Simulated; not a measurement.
Q: Free-standing sheets of Bi, polar puckered (GeS)-type layer and Ge2H, diamond (111) sheet of 2 bilayers layer are relaxed with DFT-PBE with PAW potentials. Aligned at the vacuum level, what band offsets and what type of junction result?

A: Bi: VBM -3.69, CBM -3.62 eV; Ge2H: VBM -4.64, CBM -4.05 eV. Valence offset 0.95 eV (Bi higher), conduction offset 0.43 eV (Ge2H lower): type III (broken gap).

Natural alignment of Kohn–Sham levels: no interface dipole, strain or quasiparticle shift.

All cells were relaxed under the symmetry of their starts (and spin orders); stability against distortions was not tested throughout. Spin–orbit coupling is left out wherever it is not named. Constructed layers (a layer type filled with these elements): Bi, polar puckered (GeS)-type layer; Ge2H, diamond (111) sheet of 2 bilayers layer.

Potentials: the later of the program's two PAW sets.
